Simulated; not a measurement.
Relaxed candidate structures of HfO₂:

A. P4₂/nmc, origin choice 1 (No. 137), tP6; a = b = 3.604 Å, c = 5.264 Å, α = β = γ = 90.00°; Hf 2a (0.000, 0.000, 0.000); O 4d (0.000, 0.500, 0.193)

B. Fm-3m (No. 225), cF12, fluorite type; a = 5.098 Å, b = 5.098 Å, c = 5.098 Å, α = 90.00°, β = 90.00°, γ = 90.00°; Hf 4a (0.000, 0.000, 0.000); O 8c (0.250, 0.250, 0.250)

C. Pca2₁ (No. 29), oP12; a = 5.294 Å, b = 5.069 Å, c = 5.101 Å, α = β = γ = 90.00°; Hf 4a (0.033, 0.266, 0.250); O 4a (0.365, 0.068, 0.106); O 4a (0.271, 0.537, 0.500)

D. P2₁/c (No. 14), mP12; a = 5.161 Å, b = 5.212 Å, c = 5.352 Å, α = γ = 90.00°, β = 99.66°; Hf 4e (0.276, 0.043, 0.208); O 4e (0.067, 0.329, 0.348); O 4e (0.551, 0.257, 0.023)

Question: Put the candidates in order of energy per atom, lowest first, for PBE (plane waves to 420 eV, PAW, scalar-relativistic).

Answer: D (reference, the lowest among the structures calculated here), C (+0.027 eV/atom), A (+0.053 eV/atom), B (+0.090 eV/atom)

Question: Give each candidate's band gap.

Answer: No candidate is metallic. A: 4.67 eV (no spin-orbit coupling); B: 3.75 eV (no spin-orbit coupling); C: 4.39 eV (no spin-orbit coupling); D: 4.04 eV (no spin-orbit coupling).

Each run could gain symmetry but not lose that of its start, so entries can be saddle points. All four are of types known for HfO₂: P2₁/c is the monoclinic ground state (baddeleyite type), P4₂/nmc and Fm-3m (fluorite type) are the high-temperature tetragonal and cubic phases, and Pca2₁ is the ferroelectric orthorhombic phase seen in thin films. Energies are at zero temperature and pressure, without zero-point motion. Each cell has its own k-point mesh; energy differences are given only to the digits this allows. No spin polarisation in the result. Gaps of cells over 8 atoms come from the SCF mesh and high-symmetry points alone.
